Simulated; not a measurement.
SiO$_{2}$:
```cif
data_O6Si3
_chemical_formula_sum 'Si3 O6'
_space_group_name_H-M_alt 'P3221'
_space_group_IT_number 154
_space_group_name_Hall 'P 32 2"'
_cell_length_a 4.94828
_cell_length_b 4.94828
_cell_length_c 5.44127
_cell_angle_alpha 90.000
_cell_angle_beta 90.000
_cell_angle_gamma 120.000
loop_
_atom_site_label
_atom_site_type_symbol
_atom_site_symmetry_multiplicity
_atom_site_Wyckoff_symbol
_atom_site_fract_x
_atom_site_fract_y
_atom_site_fract_z
_atom_site_occupancy
Si1 Si 3 a 0.52973 0.52973 0.00000 1
O1 O 6 c 0.26712 0.41249 0.21464 1
```

Relaxed at zero pressure with DFT-PBEsol with PAW potentials.

Question: The volume is raised by 3 % and shape and atoms relax at that volume. What pressure results, and how do the axes share the change?

Answer: -0.8 GPa; a 1.1 %, b 1.1 %, c 0.8 %; the energy rises by 1 meV/atom.

Question: The gap sampled on the k-mesh is 5.73 eV before. And after?

Answer: 5.66 eV.

Question: Give the new structure.

Answer: 
Space group P3₂21 (No. 154); a = b = 5.0013 Å, c = 5.4863 Å, α = β = 90.00°, γ = 120.00°

```tsv
atom	site	symmetry	x	y	z
Si	3a	.2.	0.5242	0.5242	0.0000
O	6c	1	0.2572	0.4146	0.2065
```

The phase is kept; no other phase was compared at this pressure.

Space group P3_221. The cell was relaxed with PBEsol under the symmetry of its start.

Potentials: the earlier of the program's two PAW sets. The files were generated under PBE; for other functionals the program regenerates the frozen cores, and for LDA and PBEsol the local potential too.
